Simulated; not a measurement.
Lu₂CCl₂:
```xyz
5
Lattice="1.7967 1.0373 9.3437 -1.7967 1.0373 9.3437 0.0000 -2.0747 9.3437" Properties=species:S:1:pos:R:3 pbc="T T T"
Lu     0.0000     0.0000     3.3811
Lu     0.0000     0.0000    24.6500
C      0.0000     0.0000    14.0156
Cl     0.0000     0.0000    20.3451
Cl     0.0000     0.0000     7.6860
```

Relaxed with r²SCAN. Special points in fractions of this cell's reciprocal vectors: Γ (0.000, 0.000, 0.000); T (0.500, 0.500, 0.500); H2 (0.825, 0.175, 0.500); H0 (0.500, -0.175, 0.175); L (0.500, 0.000, 0.000); S0 (0.337, -0.337, 0.000); S2 (0.663, 0.000, 0.337); F (0.500, 0.000, 0.500).

**Question.** List the band energies nearest the valence-band maximum at these points for plane-wave PAW r²SCAN.

**Answer.** In eV from the valence-band maximum; about four levels below and three above (degenerate sets whole), none deeper than 8.9 eV; points with the same levels are listed once.

| k | below | above |
|---|---|---|
| Γ | -2.85 -2.85 -0.90 0.00 0.00 | 3.59 3.59 3.89 |
| T | -2.82 -2.82 -1.26 -0.01 -0.01 | 3.58 3.58 3.93 |
| H2 | -3.39 -3.39 -1.49 -1.42 -0.45 | 3.98 4.20 4.51 |
| L | -3.18 -1.79 -0.54 -0.14 | 1.22 4.79 6.20 |
| S0 | -3.39 -3.39 -1.47 -1.44 -0.45 | 3.99 4.28 4.42 |
| F | -3.13 -1.91 -0.55 -0.15 | 1.24 4.96 5.81 |

Space group R-3m. The first step of the workflow began from a Materials Project structure, measured or hypothetical; the Crystallography Open Database copy checked does not list it. Its standing as an ambient phase is unchecked. Symmetry was held in the r²SCAN relaxation; its stability against distortions is not shown here. A crystal of weakly bound layers computed without a dispersion correction: the cell and the soft elastic constants depend strongly on that. Spin–orbit coupling is left out wherever it is not named.

Potentials: the later of the program's two PAW sets.
